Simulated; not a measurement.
ZrTiB$_{4}$ in space group Pmmm (No. 47; Ti on 1a, B on 2t, B on 2r, Zr on 1d) at seven volumes, PBEsol in a plane-wave PAW code, shape and atoms relaxed at each. One row is withheld.

```csv
V (Å³/atom),P (GPa)
8.445,28.76
8.724,17.72
9.002,?
9.281,0.00
9.559,-7.08
9.838,-13.19
10.116,-18.45
```

Fit the shown pressures and predict the withheld one.

Third-order Birch–Murnaghan: P = (3/2)B₀(x^(7/2) − x^(5/2))[1 + (3/4)(B′ − 4)(x − 1)] with x = (V₀/V)^(2/3). Least squares on the six rows gives V₀ = 9.281 Å³/atom, B₀ = 253.5 GPa, B′ = 3.91. At V = 9.002, x = 1.0206 and P = 8.21 GPa. The run itself gave 8.20 GPa.

The start of the workflow was typed in or built on a structure type; neither database checked (COD, Materials Project) lists it. Whether it is the stable phase at ambient conditions was not checked. The cell was relaxed with PBEsol under the symmetry of its start; whether a distortion lowers the energy is not shown. No spin polarisation was allowed.

Potentials: the earlier of the program's two PAW sets. The files were generated under PBE; for other functionals the program regenerates the frozen cores, and for LDA and PBEsol the local potential too.
